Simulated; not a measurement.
**How far is this CdSe from the hull?**

Computed with an electronic-structure code, DFT PBE, scalar-relativistic, plane waves, PAW. Settings: cutoff 420 eV, Γ-centred meshes spaced at most about 0.3 Å⁻¹, and about 0.25 Å⁻¹ or finer for metals (2π included), Gaussian smearing. No spin polarisation.

Energies over the elements count from the elements' standard structures at the same level, with no fitted energy shifts.

Temperature and zero-point effects are left out. The reference form of Se is held partly by dispersion forces, which this level lacks.

The competitors are the elements and 2 reference phases of this chemical system (from databases or known types: CdSe, CdSe2), relaxed at the same level; other known phases may be missing.

The candidate was reached from: 4-connected net, two elements alternating.

```xyz
6
Lattice="4.0787 0.0000 0.0000 0.0000 4.3581 0.0000 0.0000 0.0000 10.3386" Properties=species:S:1:pos:R:3 pbc="T T T"
Cd    2.0394    2.1790    1.7646
Cd    2.0394    2.1790    8.5740
Cd    0.0000    0.0000    5.1693
Se    2.0394    0.0000    3.3313
Se    0.0000    2.1790    0.0000
Se    2.0394    0.0000    7.0072
```

Task: Is it stable, and against what?

Result: Not the lowest form: another structure of the same formula lies lower. Its formation energy is -0.431 eV/atom. The lowest competing phase at this composition is this:

```tsv
phase	space group	source	share of atoms	ΔE_f (eV/atom)
CdSe	F-43m (No. 216)	Materials Project	1.0000	-0.633
```

The candidate lies 0.20 eV/atom above this phase. The candidate matches no cell in the subsets of the Crystallography Open Database and the Materials Project at hand. A phase this far over the hull is unlikely to be made. The Crystallography Open Database lists this formula in another space group (No. 186).
